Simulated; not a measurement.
Ta2F2N:
```
CELL_PARAMETERS angstrom
      2.87016     0.00000     0.00000
     -1.43508     2.48563     0.00000
      0.00000     0.00000    38.00000
ATOMIC_POSITIONS crystal
  F  0.33333 0.66667 0.42103
  Ta 0.66667 0.33333 0.46134
  N  0.00000 0.00000 0.50000
  Ta 0.33333 0.66667 0.53866
  F  0.66667 0.33333 0.57897
```
The layer is periodic in x and y and isolated along z.

Relaxed with PBE.

Problem. All from PBE (plane waves, PAW), unless another level is named. Give the electronic character.

Solution. metallic.

Problem. Predict the gap with spin–orbit coupling.

Solution. none.

Problem. What about the work function?

Solution. 4.85 eV.

Space group P-3m1 (M2XT2 MXene (fcc sites)-type). The layer was typed in or built on a layer type; whether it exists free-standing was not checked. The cell was relaxed with PBE under the symmetry of its start; its stability against distortions is not shown here. The workflow began spin-polarised and lost its moments. Scalar-relativistic: spin–orbit coupling is off unless named, which matters more the heavier the elements.

Potentials: the later of the program's two PAW sets.
